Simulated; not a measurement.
## YCo2SiGe: what a change of scf.occupations.method, scf.occupations.width, scf.n_extra_bands does

Level of theory: PBE, no spin polarisation, scalar-relativistic; plane waves to 420 eV (PAW set soft_2), k-mesh 4×4×4. These are the settings of the reference run.

Cell:

```
cell
1.0
     1.9550   -5.8650    4.9897
    -5.8650   -1.9550   -4.9897
     5.8650    1.9550   -4.9897
Co Y Ge Si
10 5 5 5
Direct
  0.9000 0.3450 0.0450
  0.3000 0.9450 0.8450
  0.1000 0.1450 0.4450
  0.5000 0.7450 0.2450
  0.7000 0.5450 0.6450
  0.3000 0.4450 0.3450
  0.7000 0.0450 0.1450
  0.5000 0.2450 0.7450
  0.9000 0.8450 0.5450
  0.1000 0.6450 0.9450
  0.0000 0.0024 0.0024
  0.4000 0.6024 0.8024
  0.2000 0.8024 0.4024
  0.6000 0.4024 0.2024
  0.8000 0.2024 0.6024
  0.0000 0.3757 0.3757
  0.4000 0.9757 0.1757
  0.2000 0.1757 0.7757
  0.6000 0.7757 0.5757
  0.8000 0.5757 0.9757
  0.0000 0.6319 0.6319
  0.4000 0.2319 0.4319
  0.2000 0.4319 0.0319
  0.6000 0.0319 0.8319
  0.8000 0.8319 0.2319
```

The reference run of this cell is solved again as a single point with these keys changed:

| key | reference run | changed run |
| --- | --- | --- |
| scf.occupations.method | gaussian | cold |
| scf.occupations.width | 0.05 | 0.025 |
| scf.n_extra_bands | not typed | 8 |

Problem. Does this change matter?

Solution. 

| quantity | reference run | changed run |
| --- | --- | --- |
| energy, changed less reference (meV an atom) | 0 | 0.0 |
| pressure (GPa) | 0.0 | 0.0 |
| largest force (eV/Å) | 0.01 | 0.00 |
| gap on the mesh (eV) | 0.00 | 0.00 |

The results hardly move, so these settings together matter little here. It took 9 iterations from the trained starting density.

Caveats: the reference run: a metal with Cr, Mn, Fe, Co or Ni was run without spin, and may be magnetic; a single point, atoms not relaxed again.

Timing: of two timed runs behind this (inputs of 25 atoms), the shorter took 18 s of wall time and the longer 19 s, on 8 threads of Arm Neoverse V1. Of these: PBE single point, 18 s. Launch command: `dft run input.yaml --threads 8 --pin off --max-ram 14336MiB --backend cpu --events-out ev --progress --plain --runs-dir out`. The hosts were shared, so the times are rough. The program was a development build.
